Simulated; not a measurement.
**Structures of RuS₂: which is lowest?**

Plane-wave DFT with scalar-relativistic PAW potentials, cutoff 420 eV, Γ-centred meshes chosen by cell and gap, Gaussian smearing with energies taken to zero width. Every cell was relaxed (cell and atoms) in a run of its own, within the symmetry of its start. Functional: PBEsol.

Relaxed structures (starts from databases or built by putting these elements on another compound's sites):
A. P4_2/mnm, 6 atoms in the computed cell, a = 5.280 Å, c = 3.635 Å; sites (symmetry × multiplicity) Ru m.mm × 2, S m.2m × 4; start: built
B. P-3m1, 3 atoms in the computed cell, a = 3.373 Å, c = 4.882 Å; sites (symmetry × multiplicity) Ru -3m. × 1, S 3m. × 2; start: built

**Question.** Rank them by energy. Could pressure change the order?

**Answer.**
| structure | group | E − E(lowest) (meV/atom) | V (Å³/atom) | gap on mesh (eV) |
| --- | --- | --- | --- | --- |
| A | P4_2/mnm | 0.0 | 16.89 | 0.00 |
| B | P-3m1 | 96 | 16.04 | 0.00 |

A is lowest, 96 meV/atom under B. B is denser by 0.85 Å³/atom, so pressure favours it: ΔE/ΔV, with ΔE in eV and 1 eV/Å³ = 160.2 GPa, gives about 18 GPa for equal enthalpy if both cells were rigid; at such pressures compression changes ΔV much, so this is a scale only. Other structures may lie lower than all of these, and vibrations aren't counted.

Of two timed runs behind this (PBEsol cell relaxation; inputs of 3 to 6 atoms), the shorter needed 93 s of wall time and the longer 98 s, on one thread of Arm Neoverse V1 or Intel Xeon Platinum 8175M (Skylake/Cascade Lake). Launch command: `dft run input.yaml --threads 1 --pin off --max-ram 2560MiB --backend cpu --events-out ev --progress --plain --runs-dir out`. The hosts were shared with other jobs. The program was a development build.
